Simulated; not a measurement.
Zr:
```yaml
crystal:
  lattice:
    - [-1.76072, 1.76072, 1.76072]
    - [1.76072, -1.76072, 1.76072]
    - [1.76072, 1.76072, -1.76072]
  atoms:
    - { symbol: Zr, position: [0.00000, 0.00000, 0.00000] }
```

Relaxed with PBEsol. Special points in fractions of this cell's reciprocal vectors: Γ (0.000, 0.000, 0.000); H (0.500, -0.500, 0.500); N (0.000, 0.000, 0.500); P (0.250, 0.250, 0.250).

### Question
List the band energies nearest the Fermi level at these points for PBEsol (plane waves, PAW).

### Answer
In eV from the Fermi level; about four levels below and three above (degenerate sets whole), none deeper than 8.9 eV; points with the same levels are listed once.

```
k              below           above
-  -----------------  --------------
Γ              -5.46  1.16 1.16 1.16
H        -2.80 -2.80  6.10 6.10 6.10
N        -2.96 -0.78  1.90 3.84 4.57
P  -0.52 -0.52 -0.52  4.71 4.71 8.01
```

Space group Im-3m (bcc (W type)). This is a known high-temperature phase of the composition, computed here at zero pressure and temperature. The cell was relaxed with PBEsol under the symmetry of its start. At this level the phase is dynamically unstable (imaginary phonons). The run is not spin-polarised. Scalar-relativistic: spin–orbit coupling is off unless named, which matters more the heavier the elements.

Potentials: the earlier of the program's two PAW sets. The files were generated under PBE; for other functionals the program regenerates the frozen cores, and for LDA and PBEsol the local potential too.
